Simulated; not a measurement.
A stacking variant of diamond (all carbon atoms four-coordinate) in space group P-3m1 (No. 164; Pearson symbol hP18) at seven volumes, plane-wave PAW r²SCAN, shape and atoms relaxed at each. The gaps are read on a 13×13×2 k-mesh, which can miss the band edges, so they are upper bounds on this level's gaps. One row is withheld.

```tsv
V (Å³/atom)	P (GPa)	gap on the k-mesh (eV)
5.138	?	?
5.308	31.24	4.87
5.477	14.53	4.78
5.646	0.00	4.70
5.816	-12.62	4.63
5.985	-23.60	4.55
6.154	-33.13	4.48
```

Question: Fit the shown pressures and predict the withheld one.

Answer: P = (3/2)B₀(x^(7/2) − x^(5/2))[1 + (3/4)(B′ − 4)(x − 1)] with x = (V₀/V)^(2/3). Least squares on the six rows gives V₀ = 5.646 Å³/atom, B₀ = 451 GPa, B′ = 3.69. At V = 5.138, x = 1.0649 and P = 50.58 GPa. The run itself gave 50.49 GPa.

Question: Do the same for the gap.

Answer: A parabola in y = ln(V/V₀) gives E_g = 4.70 + (-2.6)y + (1)y² eV; at y = -0.0943 that is 4.96 eV. The run gave 4.95 eV.

The start of the workflow was typed in or built on a structure type; the Crystallography Open Database copy checked does not list it. It is not the phase usual at ambient conditions (space group No. 194, 227). The r²SCAN relaxation kept the symmetry of its start; its stability against distortions is not shown here.

Potentials: the later of the program's two PAW sets.
